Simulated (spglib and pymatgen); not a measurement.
**ZnS: a form to analyse**

The cell below is in an arbitrary setting: basis, origin, orientation and order of atoms are not standard.

```xyz
32
Lattice="-0.4121 -2.0018 -3.2117 -39.7752 25.3179 -17.4448 1.9755 0.9614 -3.1089" Properties=species:S:1:pos:R:3 pbc="T T T"
S     -2.1140     2.2595    -2.6849
S     -9.4628     5.9387    -8.5475
S    -16.3920    11.6137   -11.1955
S    -34.4353    21.5525   -19.5872
S    -24.7830    15.9866   -12.8443
S    -21.9509    13.7471   -14.0680
S    -28.0235    16.2212   -14.8309
S    -36.2288    23.1014   -22.5786
S    -20.1573    12.1982   -11.0766
S    -32.6454    20.0066   -16.5972
S    -13.2281     6.5232    -8.4286
S    -28.8838    19.4251   -16.7175
S      0.7143     0.0230    -3.9101
S     -6.2149     5.6980    -6.5581
S     -5.3583     2.4971    -4.6729
S    -14.6058    10.0709    -8.2069
Zn    -9.5222     6.0673   -10.8762
Zn   -32.7048    20.1352   -18.9259
Zn   -20.2167    12.3268   -13.4053
Zn    -4.4844     4.2808    -5.8968
Zn   -34.0825    23.6829   -18.7042
Zn   -26.2930    14.8040   -14.1696
Zn    -3.6278     1.0799    -4.0116
Zn   -12.8717     8.6506    -7.5442
Zn   -30.9150    18.5894   -15.9359
Zn    -0.3836     0.8422    -2.0236
Zn    -7.7286     4.5184    -7.8848
Zn   -37.3305    23.9236   -20.6936
Zn   -18.4269    10.7809   -10.4153
Zn   -14.6615    10.1965   -10.5342
Zn   -23.0525    14.5693   -12.1830
Zn   -27.1496    18.0049   -16.0548
```

Question: Reduce this cell to its standard setting and name the space group.

Answer: Trigonal, point group 3m, Pearson symbol hP32; the primitive cell holds 32 atoms. Sites, in one of the equivalent choices of origin:

Space group P3m1 (No. 156); a = 3.8069 Å, b = 3.8069 Å, c = 49.8389 Å, α = 90.00°, β = 90.00°, γ = 120.00°

| atom | site | symmetry | x | y | z |
|---|---|---|---|---|---|
| Zn | 1b | 3m. | 0.3333 | 0.6667 | 0.6250 |
| Zn | 1c | 3m. | 0.6667 | 0.3333 | 0.1250 |
| Zn | 1a | 3m. | 0.0000 | 0.0000 | 0.4375 |
| Zn | 1b | 3m. | 0.3333 | 0.6667 | 0.0626 |
| Zn | 1c | 3m. | 0.6667 | 0.3333 | 0.5000 |
| Zn | 1b | 3m. | 0.3333 | 0.6667 | 0.2500 |
| Zn | 1c | 3m. | 0.6667 | 0.3333 | 0.3125 |
| Zn | 1a | 3m. | 0.0000 | 0.0000 | 0.8125 |
| Zn | 1c | 3m. | 0.6667 | 0.3333 | 0.6875 |
| Zn | 1a | 3m. | 0.0000 | 0.0000 | 0.1875 |
| Zn | 1b | 3m. | 0.3333 | 0.6667 | 0.3751 |
| Zn | 1b | 3m. | 0.3333 | 0.6667 | 0.9375 |
| Zn | 1a | 3m. | 0.0000 | 0.0000 | 0.5625 |
| Zn | 1c | 3m. | 0.6667 | 0.3333 | 0.8750 |
| Zn | 1b | 3m. | 0.3333 | 0.6667 | 0.7501 |
| Zn | 1a | 3m. | 0.0000 | 0.0000 | 0.0000 |
| S | 1a | 3m. | 0.0000 | 0.0000 | 0.2343 |
| S | 1b | 3m. | 0.3333 | 0.6667 | 0.2968 |
| S | 1c | 3m. | 0.6667 | 0.3333 | 0.3594 |
| S | 1c | 3m. | 0.6667 | 0.3333 | 0.5469 |
| S | 1b | 3m. | 0.3333 | 0.6667 | 0.1094 |
| S | 1c | 3m. | 0.6667 | 0.3333 | 0.7344 |
| S | 1b | 3m. | 0.3333 | 0.6667 | 0.9843 |
| S | 1c | 3m. | 0.6667 | 0.3333 | 0.9218 |
| S | 1a | 3m. | 0.0000 | 0.0000 | 0.8593 |
| S | 1b | 3m. | 0.3333 | 0.6667 | 0.6718 |
| S | 1a | 3m. | 0.0000 | 0.0000 | 0.4843 |
| S | 1b | 3m. | 0.3333 | 0.6667 | 0.7969 |
| S | 1a | 3m. | 0.0000 | 0.0000 | 0.6093 |
| S | 1a | 3m. | 0.0000 | 0.0000 | 0.0469 |
| S | 1c | 3m. | 0.6667 | 0.3333 | 0.1719 |
| S | 1b | 3m. | 0.3333 | 0.6667 | 0.4219 |

The structure is the DFT-relaxed one (GGA, GGA+U or r2SCAN) of Materials Project entry mp-556950. Analysis: spglib and pymatgen, 0.01 Å.
